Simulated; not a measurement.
Na2CrO4:
```cif
data_Cr4Na8O16
_chemical_formula_sum 'Na8 Cr4 O16'
_space_group_name_H-M_alt 'Cmcm'
_space_group_IT_number 63
_space_group_name_Hall '-C 2c 2'
_cell_length_a 5.84028
_cell_length_b 9.15076
_cell_length_c 7.08528
_cell_angle_alpha 90.000
_cell_angle_beta 90.000
_cell_angle_gamma 90.000
loop_
_atom_site_label
_atom_site_type_symbol
_atom_site_symmetry_multiplicity
_atom_site_Wyckoff_symbol
_atom_site_fract_x
_atom_site_fract_y
_atom_site_fract_z
_atom_site_occupancy
Na1 Na 4 c 0.00000 0.18624 0.75000 1
Na2 Na 4 b 0.00000 0.50000 0.00000 1
Cr1 Cr 4 c 0.00000 0.14572 0.25000 1
O1 O 8 f 0.00000 0.24939 0.06295 1
O2 O 8 g 0.22961 0.04044 0.25000 1
```
(The calculation used a cell of 14 atoms; values per cell refer to that cell.)

Relaxed at zero pressure with DFT-r²SCAN with PAW potentials.

Problem. The volume is raised by 3 % and shape and atoms relax at that volume. What pressure results, and how do the axes share the change?

Solution. -1.2 GPa; a 1.3 %, b 1.1 %, c 0.5 %; the energy rises by 2 meV/atom.

Problem. The gap sampled on the k-mesh is 3.12 eV before. And after?

Solution. 3.12 eV.

Problem. Give the new structure.

Solution. 
Space group Cmcm (No. 63); a = 5.9164 Å, b = 9.2540 Å, c = 7.1236 Å, α = 90.00°, β = 90.00°, γ = 90.00°

| atom | site | symmetry | x | y | z |
|---|---|---|---|---|---|
| Na | 4c | m2m | 0.0000 | 0.1840 | 0.7500 |
| Na | 4b | 2/m.. | 0.0000 | 0.5000 | 0.0000 |
| Cr | 4c | m2m | 0.0000 | 0.1465 | 0.2500 |
| O | 8f | m.. | 0.0000 | 0.2492 | 0.0637 |
| O | 8g | ..m | 0.2271 | 0.0424 | 0.2500 |

The phase is kept; no other phase was compared at this pressure.

The first step of the workflow began from a Materials Project structure, measured or hypothetical; the Crystallography Open Database files this formula in space group No. 63, but the cells were not matched. Whether it is the stable phase at ambient conditions was not checked. The cell was relaxed with r²SCAN under the symmetry of its start; whether a distortion lowers the energy is not shown. The run is not spin-polarised. No Hubbard U is applied.

Potentials: the later of the program's two PAW sets.
